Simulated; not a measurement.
Here is the system:

SiO$_{2}$:
```
SiO2
1.0
    5.02011     0.00000     0.00000
   -2.51006     4.34755     0.00000
    0.00000     0.00000     5.50887
Si O
3 6
Direct
  0.52354   0.52354   0.00000
  0.47646   0.00000   0.33333
  0.00000   0.47646   0.66667
  0.25588   0.41448   0.79448
  0.58552   0.84140   0.12782
  0.15860   0.74412   0.46115
  0.41448   0.25588   0.20552
  0.84140   0.58552   0.87218
  0.74412   0.15860   0.53885
```

This is the PBE-relaxed structure.

Q: All from DFT-PBE with PAW potentials, unless another level is named. Predict the formation energy from the elements (no fitted shifts).

A: -2.76 eV/atom.

Q: Give the band gap.

A: 5.68 eV (indirect).

Q: Predict the smallest direct gap on the standard path.

A: 5.98 eV.

Q: What about the valence-band maximum?

A: at K.

Space group P3_121. The cell was relaxed with PBE under the symmetry of its start. The references are the lowest solids computed at this level, not always the standard phases (solids in place of the gases).

Potentials: the later of the program's two PAW sets.
